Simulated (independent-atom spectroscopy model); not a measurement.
## Ion backscattering of ZrTi₄Be₅

Material: ZrTi₄Be₅, density 4.118 g/cm³ (from a DFT-relaxed cell). Calculated for a thin film: kinematic factor at the mean atomic weight, Rutherford cross section in the laboratory frame with L'Ecuyer screening, area = atoms × cross section. Energy loss, isotope splitting and nuclear resonances are left out, resolution is ideal, and atoms about as light as the ion give no peak.

Conditions: 2.3 MeV ⁴He ions, scattering angle 160°.

| energy (keV) | assignment | relative intensity | kinematic factor | cross section (b/sr) |
| --- | --- | --- | --- | --- |
| 360 | Be | 2.8 | 0.1564 | 0.0110 |
| 1662 | Ti | 100.0 | 0.7224 | 0.496 |
| 1940 | Zr | 83.2 | 0.8434 | 1.65 |

Problem. How do the shares of the listed intensity compare with the atomic fractions?

Solution. Ti: 53.8 % of the intensity, 40.0 % of the atoms; Zr: 44.7 % of the intensity, 10.0 % of the atoms; Be: 1.5 % of the intensity, 50.0 % of the atoms. The Rutherford cross section grows roughly as Z².
